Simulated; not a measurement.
K2HgO2 (space group I4/mmm)

```xyz
5
Lattice="-1.9451 1.9451 6.9324 1.9451 -1.9451 6.9324 1.9451 1.9451 -6.9324" Properties=species:S:1:pos:R:3 pbc="T T T"
K      0.0000     0.0000     9.2823
K      0.0000     0.0000     4.5826
Hg     0.0000     0.0000     0.0000
O      0.0000     0.0000    11.9033
O      0.0000     0.0000     1.9616
```

In this cell atom 5 (O, nearest neighbour Hg at 1.962 Å; its periodic images, 3.9 Å or more away, move with it) is moved by s along Cartesian [110], unit vector (0.707, 0.707, 0.000); all other atoms and the cell stay fixed.

Calculation: PBEsol (plane waves to 420 eV, PAW, scalar-relativistic). k mesh 10×10×10 (Γ-centred), Fermi-Dirac smearing 0.05 eV. The energy includes the smearing's −TS. K2HgO2 was relaxed with its symmetry unable to fall. Spin-orbit coupling is left out, though Hg is heavy. The zero of ΔE is the undisplaced structure.

| s (Å) | ΔE (meV/cell) |
|---|---|
| -0.590 | 530 |
| -0.472 | withheld |
| -0.354 | 145 |
| -0.236 | 58 |
| -0.118 | 14 |
| 0.000 | 0 |
| 0.118 | 14 |
| 0.236 | 58 |
| 0.354 | 145 |
| 0.472 | withheld |
| 0.590 | 530 |

Q: Fit an even polynomial form (powers 2, 4) to the given rows and predict ΔE at s = 0.472.

A: Least squares on the 9 given rows: ΔE = (951.7)·s² + (1640)·s⁴, in meV/cell with s in Å; root-mean-square residual 0.2 meV/cell. At 0.472 the fit gives 293 meV/cell; the calculation gives 293 meV/cell, the same to the digits shown. The quadratic term alone would give 212 meV/cell.

(A displaced cell: forces are minus the slopes of the energy, force constants its curvatures, and phonons follow from these.)
